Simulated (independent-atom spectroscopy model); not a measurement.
# X-ray reflectivity of CoSi₂ / PbS / SrTiO₃

Simulated: specular X-ray reflectivity by Parratt recursion with Névot-Croce roughness and Henke factors; no beam divergence or background; θ is the grazing angle of incidence, not 2θ. Photon energy 8047.8 eV; layers from the top.

```csv
layer,density (g/cm³),thickness (nm),roughness of its top (nm)
CoSi₂,4.49,19.9,0.14
PbS,7.12,46.6,0.54
SrTiO₃,5.12,substrate,0.91
```

(θ (°), log₁₀ R): (0.060, -0.01), (0.070, -0.02), (0.080, -0.02), (0.090, -0.02), (0.100, -0.02), (0.110, -0.03), (0.120, -0.03), (0.130, -0.03), (0.140, -0.04), (0.150, -0.04), (0.160, -0.04), (0.170, -0.05), (0.180, -0.05), (0.190, -0.06), (0.200, -0.06), (0.210, -0.07), (0.220, -0.08), (0.230, -0.08), (0.240, -0.09), (0.250, -0.11), (0.260, -0.12), (0.270, -0.14), (0.280, -0.17), (0.290, -0.22), (0.300, -0.30), (0.310, -0.45), (0.320, -0.83), (0.330, -1.86), (0.340, -1.15), (0.350, -0.83), (0.360, -0.80), (0.370, -0.83), (0.380, -0.93), (0.390, -1.09), (0.400, -1.21), (0.410, -1.37), (0.420, -1.63), (0.430, -1.94), (0.440, -2.05), (0.450, -2.07)

The reflectivity stays below one half from 0.31° on. Away from its ends the grid shows 1 minimum deeper than 0.02 in log₁₀ R, and log₁₀ R is -2.1 at 0.45°.
